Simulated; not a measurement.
Monolayer V2NTe2 (M2XT2 MXene (fcc sites)-type, P-3m1 in the vacuum cell, 5 atoms) under equal strain ε along x and y, atoms relaxed, plane-wave PAW PBE. Strained cells keep size and symmetry, so buckling is not allowed; words on stability below refer to the unstrained layer.

```
ε (%)  tension xx (N/m)
-----  ----------------
-4               -11.24
-2                -5.07
0                  0.00
2                     ?
4                  7.57
```

Fit the shown tensions and predict the withheld one.

A parabola gives σ = 0.04 + 234.8ε + (-1168)ε² N/m, whose slope estimates C11 + C12. At ε = 0.02 that is 4.27 N/m. The run itself gave 4.20 N/m.

The layer was typed in or built on a layer type; whether it exists free-standing was not checked. The cell was relaxed with PBE under the symmetry of its start; whether a distortion lowers the energy is not shown. The workflow began spin-polarised and lost its moments. Scalar-relativistic: spin–orbit coupling is off unless named, which matters more the heavier the elements.

Potentials: the later of the program's two PAW sets.
